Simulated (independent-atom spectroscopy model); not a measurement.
Model calculation of the refractive index n = 1 − δ + i β from Henke atomic scattering factors, independent atoms; the tables cover 30 eV to 30 keV.

The intended calculation: Fe₃Mo₆PtN₂, density 10.626 g/cm³, photon energy 1253.6 eV.

Q: This was typed. What does the program do?

```yaml
formula: Fe2MoPt6N3
density: 10.626   # g/cm3
photon_energy: 1253.6   # eV
```

A: It runs and returns δ = 8.267e-04, β = 2.675e-04. The atom counts were typed in reverse order, Fe₂MoPt₆N₃ for Fe₃Mo₆PtN₂. The sound input gives δ = 1.033e-03 and β = 2.868e-04.
